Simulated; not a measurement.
A run. Input:

Input:
```yaml
crystal:
  lattice:
    - [5.61, 0.0, 0.0]
    - [0.0, 5.61, 0.0]
    - [0.0, 0.0, 5.61]
  atoms:
    - { symbol: Zn, position: [0.25, 0.0, 0.5] }
    - { symbol: Zn, position: [0.75, 0.0, 0.5] }
    - { symbol: Zn, position: [0.5, 0.25, 0.0] }
    - { symbol: Zn, position: [0.5, 0.75, 0.0] }
    - { symbol: Zn, position: [0.0, 0.5, 0.25] }
    - { symbol: Zn, position: [0.0, 0.5, 0.75] }
    - { symbol: O, position: [0.75, 0.5, 0.0] }
    - { symbol: O, position: [0.25, 0.5, 0.0] }
    - { symbol: O, position: [0.0, 0.75, 0.5] }
    - { symbol: O, position: [0.0, 0.25, 0.5] }
    - { symbol: O, position: [0.5, 0.0, 0.75] }
    - { symbol: O, position: [0.5, 0.0, 0.25] }
kpoints:
  mp_grid: { grid: [4, 4, 4] }
hamiltonian:
  xc: r2scan
  pseudopotentials: { kind: paw }
scf:
  occupations: { method: gaussian, width: 0.05 }
relax:
  f_tol: 0.02
  max_steps: 150
  cell: {}
output: { eigenvalues: true }
```

Output (shortened):

```
Pseudopotential: Zn, paw, valence charge 12
Pseudopotential: O, paw, valence charge 6
Functional definition: r2SCAN
Crystal: 12 atoms, lattice volume = 176.558 Å³
Basis set: ecut = 500 eV, 4457 PW (Γ), exchange–correlation on 180×180×180 points (64 copies of the dense FFT grid, shifted against one another)
Bands: 66, of which v1, the nominal top of the filled ones, is band 54 counted from 1 (53 counted from 0)
Symmetry: 48 space group operations
Space group: Pm-3n (ITA 223), of the structure as read, at distance tolerance 5.6e-5 Å
k-points: 10 of 64
SCF iter   1: F=—  HF=-23368.249673 eV  |F-HF|=—  |Δ(HF+E_count)|=         —  Δρ=1.90e-2  dr2=3.10e-1  dr2_τ=2.87e-1  ethr=1.77e-3  ⟨swp⟩=6.5  Hψ=2725  notcnv=0
preconditioner: auto → Resta (q_TF=auto, 2.514 Å⁻¹)
SCF iter   2: F=—  HF=-23368.324537 eV  |F-HF|=—  |Δ(HF+E_count)|=   7.49e-2  Δρ=4.40e-3  dr2=2.60e-2  dr2_τ=2.12e-3  ethr=2.87e-4  ⟨swp⟩=2.4  Hψ=1304  notcnv=0  defer=61
SCF iter   3: F=—  HF=-23368.317411 eV  |F-HF|=—  |Δ(HF+E_count)|=   7.13e-3  Δρ=4.34e-3  dr2=1.60e-2  dr2_τ=6.40e-4  ethr=2.41e-5  ⟨swp⟩=2.0  Hψ=1138  notcnv=0  defer=61
SCF iter   4: F=—  HF=-23368.314593 eV  |F-HF|=—  |Δ(HF+E_count)|=   2.82e-3  Δρ=4.53e-4  dr2=3.04e-4  dr2_τ=8.43e-5  ethr=1.48e-5  ⟨swp⟩=2.4  Hψ=1034  notcnv=0  defer=61
SCF iter   5: F=—  HF=-23368.314836 eV  |F-HF|=—  |Δ(HF+E_count)|=   2.43e-4  Δρ=2.49e-4  dr2=6.07e-5  dr2_τ=5.94e-6  ethr=2.82e-7  ⟨swp⟩=2.2  Hψ=1094  notcnv=0  defer=61
SCF iter   6: F=—  HF=-23368.314875 eV  |F-HF|=—  |Δ(HF+E_count)|=   3.85e-5  Δρ=4.83e-5  dr2=6.35e-6  dr2_τ=1.44e-7  ethr=5.62e-8  ⟨swp⟩=2.0  Hψ=1081  notcnv=0  defer=61
SCF iter   7: F=—  HF=-23368.314876 eV  |F-HF|=—  |Δ(HF+E_count)|=   7.01e-7  Δρ=1.82e-5  dr2=5.28e-7  dr2_τ=4.10e-8  ethr=5.88e-9  ⟨swp⟩=2.0  Hψ=1125  notcnv=0  defer=61
SCF iter   8: F=—  HF=-23368.314876 eV  |F-HF|=—  |Δ(HF+E_count)|=   1.18e-7  Δρ=1.19e-5  dr2=2.83e-7  dr2_τ=2.05e-8  ethr=9.26e-11  ⟨swp⟩=10.3  Hψ=3138  notcnv=0
SCF iter   9: F=-23368.314876 eV  HF=-23368.314876 eV  |F-HF|=4.01e-8  |Δ(HF+E_count)|=   4.36e-8  Δρ=5.49e-6  dr2=6.29e-8  dr2_τ=8.42e-10  ethr=9.26e-11  ⟨swp⟩=2.3  Hψ=2323  notcnv=0
SCF 1 converged in 9 iterations: F = -23368.314876 eV  dr2 = 6.29e-8
relax step   1: F+E_penalty+E_count = -23368.31487571 eV  Δ(F+E_penalty+E_count) = +0.000e0 eV  max|allowed force component| = 2.236e-17 eV/Å  Δτ_max = 0.0000 Å  P = -1.855 GPa  Ω = 176.558 Å³  (9 SCF iters, dr2 threshold 1.00e-7 eV, accepted)
Crystal: 12 atoms, lattice volume = 175.097 Å³
iter 1 solved again at ethr=7.96e-7 eV; its pass at ethr=3.10e-3 eV (dr2=8.60e-4 eV) is discarded
SCF iter   1: F=—  HF=-23368.324696 eV  |F-HF|=—  |Δ(HF+E_count)|=         —  Δρ=6.58e-4  dr2=8.48e-4  dr2_τ=2.84e-3  ethr=7.96e-7  ⟨swp⟩=2.0  Hψ=2635  notcnv=0
preconditioner: auto → Resta (q_TF=auto, 2.517 Å⁻¹)
SCF iter   2: F=—  HF=-23368.328354 eV  |F-HF|=—  |Δ(HF+E_count)|=   3.66e-3  Δρ=4.17e-4  dr2=3.80e-4  dr2_τ=1.08e-5  ethr=7.85e-7  ⟨swp⟩=2.0  Hψ=1200  notcnv=0
SCF iter   3: F=—  HF=-23368.328286 eV  |F-HF|=—  |Δ(HF+E_count)|=   6.83e-5  Δρ=1.91e-4  dr2=9.48e-5  dr2_τ=8.01e-6  ethr=3.52e-7  ⟨swp⟩=2.3  Hψ=1158  notcnv=0
SCF iter   4: F=—  HF=-23368.328279 eV  |F-HF|=—  |Δ(HF+E_count)|=   7.21e-6  Δρ=1.01e-4  dr2=2.40e-5  dr2_τ=5.84e-7  ethr=8.78e-8  ⟨swp⟩=2.4  Hψ=1122  notcnv=0
SCF iter   5: F=—  HF=-23368.328286 eV  |F-HF|=—  |Δ(HF+E_count)|=   7.11e-6  Δρ=4.08e-5  dr2=4.12e-6  dr2_τ=1.49e-7  ethr=2.22e-8  ⟨swp⟩=2.0  Hψ=1130  notcnv=0
SCF iter   6: F=—  HF=-23368.328288 eV  |F-HF|=—  |Δ(HF+E_count)|=   2.17e-6  Δρ=2.85e-5  dr2=1.24e-6  dr2_τ=1.06e-7  ethr=1.11e-9  ⟨swp⟩=6.3  Hψ=2918  notcnv=0
SCF iter   7: F=-23368.328289 eV  HF=-23368.328288 eV  |F-HF|=2.39e-7  |Δ(HF+E_count)|=   3.88e-7  Δρ=6.97e-6  dr2=1.13e-7  dr2_τ=5.72e-9  ethr=1.11e-9  ⟨swp⟩=5.2  Hψ=2671  notcnv=0
SCF 2 converged in 7 iterations: F = -23368.328289 eV  dr2 = 1.13e-7
relax step   2: F+E_penalty+E_count = -23368.32828865 eV  Δ(F+E_penalty+E_count) = -1.341e-2 eV  max|allowed force component| = 7.177e-17 eV/Å  Δτ_max = 0.0000 Å  P = -0.907 GPa  Ω = 175.097 Å³  energy of the carried Pulay correction = +7.820e-4 eV  (7 SCF …
Crystal: 12 atoms, lattice volume = 173.721 Å³
Basis set: ecut = 500 eV, 4385 PW (Γ), exchange–correlation on 180×180×180 points (64 copies of the dense FFT grid, shifted against one another)
iter 1 solved again at ethr=7.26e-7 eV; its pass at ethr=3.10e-3 eV (dr2=7.85e-4 eV) is discarded
SCF iter   1: F=—  HF=-23368.329612 eV  |F-HF|=—  |Δ(HF+E_count)|=         —  Δρ=6.30e-4  dr2=7.72e-4  dr2_τ=2.58e-3  ethr=7.26e-7  ⟨swp⟩=2.2  Hψ=2636  notcnv=0
preconditioner: auto → Resta (q_TF=auto, 2.520 Å⁻¹)
SCF iter   2: F=—  HF=-23368.332902 eV  |F-HF|=—  |Δ(HF+E_count)|=   3.29e-3  Δρ=3.97e-4  dr2=3.44e-4  dr2_τ=9.54e-6  ethr=7.15e-7  ⟨swp⟩=2.0  Hψ=1200  notcnv=0
SCF iter   3: F=—  HF=-23368.332841 eV  |F-HF|=—  |Δ(HF+E_count)|=   6.12e-5  Δρ=1.83e-4  dr2=8.64e-5  dr2_τ=7.40e-6  ethr=3.18e-7  ⟨swp⟩=2.2  Hψ=1139  notcnv=0
SCF iter   4: F=—  HF=-23368.332834 eV  |F-HF|=—  |Δ(HF+E_count)|=   6.46e-6  Δρ=9.71e-5  dr2=2.22e-5  dr2_τ=5.31e-7  ethr=8.00e-8  ⟨swp⟩=2.4  Hψ=1128  notcnv=0
SCF iter   5: F=—  HF=-23368.332841 eV  |F-HF|=—  |Δ(HF+E_count)|=   7.06e-6  Δρ=4.05e-5  dr2=3.94e-6  dr2_τ=1.50e-7  ethr=2.06e-8  ⟨swp⟩=2.0  Hψ=1131  notcnv=0
SCF iter   6: F=—  HF=-23368.332843 eV  |F-HF|=—  |Δ(HF+E_count)|=   2.02e-6  Δρ=2.87e-5  dr2=1.23e-6  dr2_τ=1.06e-7  ethr=1.11e-9  ⟨swp⟩=6.1  Hψ=2904  notcnv=0
SCF iter   7: F=-23368.332844 eV  HF=-23368.332844 eV  |F-HF|=2.27e-7  |Δ(HF+E_count)|=   3.29e-7  Δρ=6.22e-6  dr2=9.44e-8  dr2_τ=4.55e-9  ethr=1.11e-9  ⟨swp⟩=5.2  Hψ=2687  notcnv=0
SCF 3 converged in 7 iterations: F = -23368.332844 eV  dr2 = 9.44e-8
relax step   3: F+E_penalty+E_count = -23368.33284395 eV  Δ(F+E_penalty+E_count) = -4.555e-3 eV  max|allowed force component| = 4.962e-17 eV/Å  Δτ_max = 0.0000 Å  P = +0.025 GPa  Ω = 173.721 Å³  energy of the carried Pulay correction = +1.524e-3 eV  (7 SCF …
Crystal: 12 atoms, lattice volume = 173.721 Å³
iter 1 solved again at ethr=7.39e-8 eV; its pass at ethr=3.10e-3 eV (dr2=7.99e-5 eV) is discarded
SCF iter   1: F=—  HF=-23368.331439 eV  |F-HF|=—  |Δ(HF+E_count)|=         —  Δρ=4.14e-5  dr2=4.73e-7  dr2_τ=9.69e-7  ethr=7.39e-8  ⟨swp⟩=3.0  Hψ=4466  notcnv=0
preconditioner: auto → Resta (q_TF=auto, 2.520 Å⁻¹)
SCF iter   2: F=—  HF=-23368.331380 eV  |F-HF|=—  |Δ(HF+E_count)|=   5.86e-5  Δρ=2.88e-5  dr2=4.50e-7  dr2_τ=7.45e-8  ethr=4.38e-10  ⟨swp⟩=2.0  Hψ=1158  notcnv=0
SCF iter   3: F=—  HF=-23368.331380 eV  |F-HF|=—  |Δ(HF+E_count)|=   2.38e-7  Δρ=7.58e-6  dr2=3.14e-8  dr2_τ=1.02e-8  ethr=4.17e-10  ⟨swp⟩=2.0  Hψ=1066  notcnv=0
SCF iter   4: F=—  HF=-23368.331380 eV  |F-HF|=—  |Δ(HF+E_count)|=   4.06e-8  Δρ=1.61e-6  dr2=8.36e-9  dr2_τ=4.45e-10  ethr=2.91e-11  ⟨swp⟩=2.0  Hψ=1200  notcnv=0
SCF iter   5: F=—  HF=-23368.331381 eV  |F-HF|=—  |Δ(HF+E_count)|=   1.54e-8  Δρ=1.26e-6  dr2=3.91e-9  dr2_τ=2.07e-10  ethr=7.74e-12  ⟨swp⟩=2.0  Hψ=1131  notcnv=0
SCF iter   6: F=—  HF=-23368.331381 eV  |F-HF|=—  |Δ(HF+E_count)|=   8.48e-9  Δρ=3.55e-7  dr2=5.28e-10  dr2_τ=1.01e-11  ethr=3.62e-12  ⟨swp⟩=2.1  Hψ=1105  notcnv=0
SCF iter   7: F=-23368.331381 eV  HF=-23368.331381 eV  |F-HF|=1.82e-11  |Δ(HF+E_count)|=   1.11e-9  Δρ=1.40e-7  dr2=2.60e-11  dr2_τ=1.35e-12  ethr=1.00e-12  ⟨swp⟩=3.0  Hψ=2747  notcnv=0
SCF 4 converged in 7 iterations: F = -23368.331381 eV  dr2 = 2.60e-11
relax step   4: F+E_penalty+E_count = -23368.33138051 eV  Δ(F+E_penalty+E_count) = +1.463e-3 eV  max|allowed force component| = 3.809e-17 eV/Å  Δτ_max = 0.0000 Å  P = +0.024 GPa  Ω = 173.721 Å³  stress off target by 2.39e-2 GPa  SCF on the basis re-selected …
basis re-selected at this cell: Δ(F+E_penalty+E_count) = +1.463e-3 eV, ΔP = -0.001 GPa vs the last step
the relaxation is at rest under the 48 symmetry operations that the run kept from its start: a minimum is not shown …
SCF converged after 7 iterations
Free energy (F): -23368.331381 eV
Harris-Foulkes:  -23368.331381 eV  (|F-HF|=1.82e-11)
Internal energy: -23368.331381 eV  (E = F + TS)
E sigma→0 (E₀):  -23368.331381 eV
Fermi energy:    5.397000 eV
--- Per-component energies (eV) ---
  E_band       = -92.309993
  E_kinetic    = 1837.338846
  E_local      = -14552.426469  (includes V_loc(G=0)·N_el)
  E_nonlocal   = 4027.697508
  E_hartree    = 6105.841198
  E_xc         = -1176.859000
  E_vxc        = -946.026098  (∫ρ·V_xc dr)
  E_paw        = -12087.045917  (= ΣΔE_a)
  E_vpaw       = -2728.475748  (= ΣTr[D̂ρ^β])
  E_aug_tail   = 0.005030  (compensation charges beyond the density's cutoff)
  E_vtau       = 57.894642  (kinetic-family band-sum trace: ∫τ·v_τ [+ j·A + Jᵃ·Aᵃ] dr)
  E_ewald      = -7521.595219
  E_core_change = -1.287358  (= ΣΔE_core)
  E_smearing   =  0.000000  (= −TS)
  E_closure    = 0.000000  (closes the sum)
  Σ components = -23368.331381   (vs F -23368.331381, Δ=0.00e0)
  [band-id]    e_kinetic+e_local+e_nonlocal+2·e_hartree+e_vxc+e_vpaw+e_augmentation_tail+e_vtau = -92.309894   (vs E_band -92.309993, Δ=9.95e-5)
--- Forces (eV/Å), atoms counted from 1 ---
  atom   1  Zn     0.00000000     0.00000000     0.00000000
  atom   2  Zn     0.00000000     0.00000000     0.00000000
  atom   3  Zn     0.00000000     0.00000000     0.00000000
  atom   4  Zn     0.00000000     0.00000000     0.00000000
  atom   5  Zn     0.00000000     0.00000000     0.00000000
  atom   6  Zn     0.00000000     0.00000000     0.00000000
  atom   7  O      0.00000000     0.00000000     0.00000000
  atom   8  O      0.00000000     0.00000000     0.00000000
  atom   9  O      0.00000000     0.00000000     0.00000000
  atom  10  O      0.00000000     0.00000000     0.00000000
  atom  11  O      0.00000000     0.00000000     0.00000000
  atom  12  O      0.00000000     0.00000000     0.00000000
  max |Σ_I F_I| component: 2.86e-17 eV/Å
--- Stress (GPa, compression-positive) ---
        0.023859       0.000000       0.000000
        0.000000       0.023859       0.000000
        0.000000       0.000000       0.023859
  P = ⅓ Tr σ = 0.0239 GPa (0.239 kbar)
--- Band table (eV; the first three rows and the last of 10) ---
  k-point 0: bands = ["-14.2994", "-13.8246", "-13.8246", "-13.3717", "-13.3717", "-13.3717", "-2.2251", "-2.2251", "-1.1734", "-1.1734", "-1.1734", "-0.8344", "-0.8344", "-0.8344", "-0.6736", "-0.6736", "-0.6736", "-0.4727", "-0.4409", "-0.4409", "-0.4409", …
  k-point 1: bands = ["-14.2287", "-13.8917", "-13.7671", "-13.4489", "-13.3716", "-13.3716", "-2.1380", "-2.1216", "-1.2085", "-1.1232", "-1.1232", "-0.9043", "-0.8675", "-0.8675", "-0.7762", "-0.6978", "-0.6978", "-0.5308", "-0.5041", "-0.4556", "-0.4452", …
  k-point 2: bands = ["-14.0584", "-14.0584", "-13.6178", "-13.6178", "-13.3714", "-13.3714", "-2.0165", "-2.0165", "-1.1946", "-1.1946", "-1.0401", "-1.0401", "-0.9331", "-0.9331", "-0.7273", "-0.7273", "-0.6268", "-0.6268", "-0.5651", "-0.5651", "-0.4388", …
  k-point 9: bands = ["-13.6933", "-13.6933", "-13.6933", "-13.6933", "-13.6933", "-13.6933", "-1.2265", "-1.2265", "-1.2265", "-1.2265", "-1.2265", "-1.2265", "-0.8853", "-0.8853", "-0.8853", "-0.8853", "-0.7101", "-0.7101", "-0.7101", "-0.7101", "-0.7101", …
--- Relaxed structure (3 steps of the walk, 3 accepted, 1 SCFs on fresh bases) ---
  F+E_penalty+E_count = -23368.33138051 eV   max|allowed force component| = 3.809e-17 eV/Å   (the final SCF, on the basis selected at the relaxed cell)
  cell:  # Å, volume = 173.7213 Å³
    - [5.579787888948842, 0.0, 0.0]
    - [0.0, 5.579787888948842, 0.0]
    - [0.0, 0.0, 5.579787888948842]
  atoms:
    - { symbol: Zn, position: [0.25, 0.0, 0.5] }
    - { symbol: Zn, position: [0.75, 0.0, 0.5] }
    - { symbol: Zn, position: [0.5, 0.25, 0.0] }
    - { symbol: Zn, position: [0.5, 0.75, 0.0] }
    - { symbol: Zn, position: [0.0, 0.5, 0.25] }
    - { symbol: Zn, position: [0.0, 0.5, 0.75] }
    - { symbol: O, position: [0.75, 0.5, 0.0] }
    - { symbol: O, position: [0.25, 0.5, 0.0] }
    - { symbol: O, position: [0.0, 0.75, 0.5] }
    - { symbol: O, position: [0.0, 0.25, 0.5] }
    - { symbol: O, position: [0.5, 0.0, 0.75] }
    - { symbol: O, position: [0.5, 0.0, 0.25] }
```

Cost: very roughly 90 core-seconds on shared cores.

The start of the workflow was typed in or built on a structure type; neither database checked (COD, Materials Project) lists it. It is not the phase usual at ambient conditions (space group No. 186). The r²SCAN relaxation kept the symmetry of its start; whether a distortion lowers the energy is not shown.

Potentials: the later of the program's two PAW sets.

The program is a plane-wave DFT code.
